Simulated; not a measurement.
Here is the system:

SrVO$_{3}$:
```yaml
crystal:
  lattice:
    - [3.84044, 0.00000, 0.00000]
    - [0.00000, 3.84044, 0.00000]
    - [0.00000, 0.00000, 3.84044]
  atoms:
    - { symbol: Sr, position: [0.50000, 0.50000, 0.50000] }
    - { symbol: V, position: [0.00000, 0.00000, 0.00000] }
    - { symbol: O, position: [0.00000, 0.00000, 0.50000] }
    - { symbol: O, position: [0.50000, 0.00000, 0.00000] }
    - { symbol: O, position: [0.00000, 0.50000, 0.00000] }
```
The run is spin-polarised.

This is the r²SCAN-relaxed structure.

Task: All from the unnamed program at the r²SCAN level (PAW), unless another level is named. Predict the Bader charges.

Result: Sr +1.63, V +2.18, O -1.27 e.

Space group Pm-3m (cubic perovskite). The cell was relaxed with r²SCAN under the symmetry of its start. Magnetic state: ferromagnetic, chosen from 5 collinear starts compared on coarse meshes (ties went to the first, and starts can fall back to one state), not a proven ground state. Other orbital occupations within this spin state were not tried. No Hubbard U is applied.

Potentials: the later of the program's two PAW sets.
